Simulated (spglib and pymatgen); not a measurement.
**TiS2: a form to analyse**

A powder of TiS2 is cubic.

Simulated powder pattern, Cu Kα, λ = 1.54184 Å (kinematic, ideal powder, no thermal factors, no anomalous dispersion; the 18 strongest lines at most, above 1 %, up to 2θ = 90°):

```tsv
2θ (°)	I/Imax (%)
15.65	63
30.22	29
31.60	5.8
36.65	100
40.07	11
48.21	12
52.80	62
55.42	11
62.05	3.1
62.85	1.8
65.99	20
68.29	5.5
74.27	4.6
77.92	9.2
85.79	3.0
86.50	1.1
89.34	27
```

Question: Index the lines and give the lattice centring and cell parameters.

Answer: With 1/d² = (h² + k² + l²)/a², the values of sin²θ stand in the ratios 3 : 11 : 12 : 16 : 19 : 27 : 32 : 35 : 43 : 44 : 48 : 51 : 59 : 64 : 75 : 76 : 80. Centring F, a = b = c = 9.808 Å, α = β = γ = 90.00°. Lines: 15.65° (111), 30.22° (311), 31.60° (222), 36.65° (400), 40.07° (331), 48.21° (511)+(333), 52.80° (440), 55.42° (531), 62.05° (533), 62.85° (622), 65.99° (444), 68.29° (551)+(711), 74.27° (553)+(731), 77.92° (800), 85.79° (751)+(555), 86.50° (662), 89.34° (840). The structure behind the pattern has space group Fd-3m, origin choice 1 (No. 227); the lines alone need not fix it.

Coordinates from mp-9027 of the Materials Project (computed, not measured). By spglib and pymatgen, symprec 0.01 Å.
